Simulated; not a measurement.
An input:

Input:
```yaml
crystal:
  lattice:
    - [5.132292, 0.0, 0.0]
    - [0.0, 5.193177, 0.0]
    - [-0.849869, 0.0, 5.2299]
  atoms:
    - { symbol: Hf, position: [0.2754, 0.0395, 0.2083] }
    - { symbol: Hf, position: [0.7246, 0.5395, 0.2917] }
    - { symbol: Hf, position: [0.7246, 0.9605, 0.7917] }
    - { symbol: Hf, position: [0.2754, 0.4605, 0.7083] }
    - { symbol: O, position: [0.07, 0.3317, 0.3447] }
    - { symbol: O, position: [0.93, 0.8317, 0.1553] }
    - { symbol: O, position: [0.93, 0.6683, 0.6553] }
    - { symbol: O, position: [0.07, 0.1683, 0.8447] }
    - { symbol: O, position: [0.4496, 0.7569, 0.4792] }
    - { symbol: O, position: [0.5504, 0.2569, 0.0208] }
    - { symbol: O, position: [0.5504, 0.2431, 0.5208] }
    - { symbol: O, position: [0.4496, 0.7431, 0.9792] }
kpoints:
  mp_grid: { grid: [5, 5, 5] }
hamiltonian:
  xc: r2scan
  pseudopotentials: { kind: paw }
scf:
  occupations: { method: gaussian, width: 0.05 }
relax:
  f_tol: 0.02
  max_steps: 150
  cell: {}
output: { eigenvalues: true }
```

Q: How many symmetry operations and irreducible k-points will the run report?

A: 4 operations, 39 of 125 k-points.

Q: With a cutoff of 500 eV, how many plane waves at Γ?

A: 3573.

It took about 4 core-minutes (a rough figure) on shared server cores.

Space group P2_1/c. Symmetry was held in the r²SCAN relaxation. No spin polarisation was allowed. Spin–orbit coupling is left out wherever it is not named.

Potentials: the later of the program's two PAW sets.

The program is a plane-wave DFT code.
